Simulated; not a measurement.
Stackings of close-packed layers of TeRh (capitals for Rh, lower case for the other element), each relaxed to a stress under 0.05 GPa; energies count from the stacking AcBaCb (R-3m).

Method: DFT PBE, scalar-relativistic, plane waves, PAW.

Cutoff 420 eV, Gaussian smearing of 0.10 eV, energies at zero smearing, symmetry of each start kept, no spin polarisation.

```
       start atoms k mesh excess energy (meV/atom) excess energy on a denser mesh (meV/atom) spacing of like layers (Å) a (Å) denser mesh
        AbAc      4  12×12×6                    -241.3                                     -243.2                       2.845  4.065     21×21×12
       AcBc*      4  12×12×6                      81.7                                       82.5                       3.729  3.534     21×21×12
    AcBcAbCb      8  12×12×3                      55.2                                       56.0                       3.618  3.596      21×21×6
AcBaCbAbCaBc     12  12×12×2                      40.2                                       39.8                       3.523  3.654      21×21×4
```

Zero in every row: gap on the mesh (eV).

* ends far from its start.

Spin-orbit coupling is left out, which matters for the bands of heavy elements.

Small energy differences in metals hang on the k mesh (about 10 mJ/m² or 1 to 2 meV/atom on the mesh of the relaxation).

Cost: 4 runs of about 14 core-minutes in all, on Intel Xeon 6975P-C (Granite Rapids) (shared hosts).